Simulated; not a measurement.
NbIr:
Space group Pmma (No. 51); a = 4.5581 Å, b = 2.8181 Å, c = 4.8716 Å, α = 90.00°, β = 90.00°, γ = 90.00°

```csv
atom,site,symmetry,x,y,z
Ir,2e,mm2,0.7500,0.0000,0.1864
Nb,2f,mm2,0.2500,0.5000,0.3079
```

Relaxed with PBEsol.

Which orbitals make up the states near the Fermi level in plane-wave PAW PBEsol?

Within 0.5 eV of the Fermi level: Nb 4d 62 %, Ir 5d 26 %, outside the projected shells 5 %. Projections are on Löwdin-orthogonalised atomic valence shells; empty p or d shells of many metals are not among them.

Tabulate the density of states.

States/eV per cell of 4 atoms, in 0.25 eV bins, energy from the Fermi level.

| E (eV) | total | Ir 5d | Nb 4d | Ir 6s |
|---|---|---|---|---|
| -7.85 | 0.23 | 0.00 | 0.00 | 0.09 |
| -7.60 | 0.29 | 0.01 | 0.01 | 0.11 |
| -7.35 | 0.36 | 0.01 | 0.01 | 0.14 |
| -7.10 | 0.46 | 0.02 | 0.02 | 0.19 |
| -6.85 | 0.53 | 0.03 | 0.04 | 0.23 |
| -6.60 | 0.63 | 0.06 | 0.06 | 0.27 |
| -6.35 | 1.14 | 0.22 | 0.25 | 0.40 |
| -6.10 | 2.02 | 0.51 | 0.56 | 0.61 |
| -5.85 | 2.53 | 0.71 | 0.79 | 0.70 |
| -5.60 | 2.76 | 1.12 | 0.87 | 0.50 |
| -5.35 | 3.91 | 1.98 | 1.24 | 0.39 |
| -5.10 | 4.62 | 2.61 | 1.37 | 0.28 |
| -4.85 | 5.13 | 3.18 | 1.42 | 0.16 |
| -4.60 | 4.56 | 2.86 | 1.18 | 0.10 |
| -4.35 | 4.62 | 3.05 | 1.12 | 0.09 |
| -4.10 | 6.11 | 4.05 | 1.48 | 0.11 |
| -3.85 | 5.31 | 3.55 | 1.32 | 0.11 |
| -3.60 | 3.68 | 2.56 | 0.86 | 0.09 |
| -3.35 | 5.43 | 3.66 | 1.38 | 0.14 |
| -3.10 | 4.50 | 3.07 | 1.09 | 0.10 |
| -2.85 | 3.98 | 2.80 | 0.88 | 0.10 |
| -2.60 | 5.06 | 3.52 | 1.15 | 0.16 |
| -2.35 | 5.42 | 3.63 | 1.35 | 0.19 |
| -2.10 | 5.33 | 3.66 | 1.23 | 0.18 |
| -1.85 | 5.44 | 3.60 | 1.38 | 0.16 |
| -1.60 | 4.66 | 2.80 | 1.43 | 0.12 |
| -1.35 | 3.92 | 2.16 | 1.38 | 0.09 |
| -1.10 | 3.22 | 1.59 | 1.30 | 0.10 |
| -0.85 | 3.98 | 1.88 | 1.66 | 0.13 |
| -0.60 | 4.04 | 1.59 | 1.99 | 0.10 |
| -0.35 | 4.11 | 1.17 | 2.48 | 0.08 |
| -0.10 | 4.18 | 0.99 | 2.72 | 0.08 |
| 0.15 | 3.57 | 0.84 | 2.27 | 0.08 |
| 0.40 | 3.16 | 0.77 | 1.97 | 0.07 |
| 0.65 | 2.43 | 0.65 | 1.46 | 0.04 |
| 0.90 | 2.01 | 0.56 | 1.23 | 0.03 |
| 1.15 | 2.26 | 0.67 | 1.40 | 0.03 |
| 1.40 | 2.59 | 0.82 | 1.57 | 0.03 |
| 1.65 | 3.13 | 1.08 | 1.83 | 0.05 |
| 1.90 | 3.67 | 1.32 | 2.12 | 0.07 |
| 2.15 | 4.48 | 1.52 | 2.67 | 0.11 |
| 2.40 | 3.92 | 1.07 | 2.53 | 0.10 |
| 2.65 | 3.24 | 0.74 | 2.18 | 0.11 |
| 2.90 | 3.18 | 0.64 | 2.20 | 0.15 |
| 3.15 | 3.39 | 0.69 | 2.35 | 0.16 |

The start of the workflow was typed in or built on a structure type; the Crystallography Open Database copy checked does not list it. COD files the formula under space group No. 123, so this cell is another polymorph or a model. Whether it is the stable phase at ambient conditions was not checked. Symmetry was held in the PBEsol relaxation; whether a distortion lowers the energy is not shown. No spin polarisation was allowed. Axis ratios of metals converge slowly with the k-mesh, so a and c are less sure than the volume. Scalar-relativistic: spin–orbit coupling is off unless named, which matters more the heavier the elements.

Potentials: the earlier of the program's two PAW sets. The files were generated under PBE; for other functionals the program regenerates the frozen cores, and for LDA and PBEsol the local potential too.
